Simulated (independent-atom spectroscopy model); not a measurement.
## Electron backscattering and penetration of LiCo₂OF₃

Material: LiCo₂OF₃, density 4.13 g/cm³ (from a DFT-relaxed cell). Monte Carlo simulation with 6000 electron tracks, free-atom Dirac elastic cross sections and the Joy-Luo stopping power; no straggling, secondaries or channelling.

Input settings:

```yaml
task: "sem"
elements: ["Li", "Co", "O", "F"]
counts: [1, 2, 1, 3]
density: 4.13   # g/cm^3
beam_energy: [20, 25, 30]   # keV
tilt: 60   # deg
```

Beam tilt 60° from the normal.

| beam (keV) | backscatter coefficient | mean exit energy / beam energy | depth holding 99 % of tracks (nm) | median deposition depth (nm) | radius holding 90 % of exits (nm) |
| --- | --- | --- | --- | --- | --- |
| 20 | 0.42 | 0.75 | 2000 | 520 | 1300 |
| 25 | 0.43 | 0.74 | 2900 | 770 | 2000 |
| 30 | 0.44 | 0.74 | 3800 | 1100 | 2700 |

Run: 1.7 s of CPU time on 1 thread of Intel(R) Xeon(R) Processor @ 2.60GHz (shared host), peak memory 0.87 GiB.
